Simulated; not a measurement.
Q: Each is relaxed and computed with r²SCAN (plane waves, PAW). Which is the only metal?
A) WC, CsCl type
B) KF, CsCl type
C) Ho2CF2, P-3m1 (Ho on 2d, C on 1a, F on 2d)
D) CdWO4, P2/c (Cd on 2f, W on 2e, O on 4g, O on 4g)

A: A, WC, CsCl type. WC: metal; Ho2CF2: gap 1.27 eV (indirect); KF: gap 7.72 eV (indirect); CdWO4: gap 3.40 eV (indirect). Caveat: open 4f shells can settle in a state that is not the lowest. Spin orders computed, not proven ground states: Ho2CF2, P-3m1 (Ho on 2d, C on 1a, F on 2d) ferromagnetic. Constructed cells (a structure type filled with these elements, in neither database checked): WC, CsCl type. Not the usual ambient phase: WC, CsCl type; KF, CsCl type. Standing as an ambient phase not checked: Ho2CF2, P-3m1 (Ho on 2d, C on 1a, F on 2d); CdWO4, P2/c (Cd on 2f, W on 2e, O on 4g, O on 4g). All cells were relaxed under the symmetry of their starts (and spin orders); stability against distortions was not tested throughout. Rows with no word on spin ran without spin polarisation. No Hubbard U is applied. Spin–orbit coupling is left out wherever it is not named.

Potentials: the later of the program's two PAW sets.
